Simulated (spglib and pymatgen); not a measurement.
Simulated powder pattern, Co Kα, λ = 1.79026 Å (kinematic, ideal powder, no thermal factors, no anomalous dispersion; the 14 strongest lines at most, above 1 %, up to 2θ = 90°):

```
2θ (°)  I/Imax (%)
------  ----------
11.26           96
21.75           41
22.64           13
24.34           39
28.38           15
36.60          100
43.59           11
47.76           25
50.45           11
50.57           14
51.75           23
53.15           17
53.48           15
58.72           17
```

Which structure gives this pattern?
(A) ZnS, F-43m (No. 216), a = b = c = 5.3874 Å, α = β = γ = 90.00°
(B) ZrS3, P2₁/m (No. 11), a = 5.1785 Å, b = 3.6516 Å, c = 9.1979 Å, α = γ = 90.00°, β = 97.42°
(C) ZrGe2, Cmcm (No. 63), a = 3.8114 Å, b = 15.2274 Å, c = 3.7743 Å, α = β = γ = 90.00°
(D) MgS, Fm-3m (No. 225), a = b = c = 5.2088 Å, α = β = γ = 90.00°

B, ZrS3, P2₁/m (No. 11), a = 5.1785 Å, b = 3.6516 Å, c = 9.1979 Å, α = γ = 90.00°, β = 97.42°

Other candidates: ZnS, DFT-relaxed, Materials Project mp-10695; ZrGe2, DFT-relaxed, Materials Project mp-2430; MgS, DFT-relaxed, Materials Project mp-1315.

Coordinates from mp-9921 of the Materials Project (computed, not measured). Analysis: spglib and pymatgen, 0.01 Å.
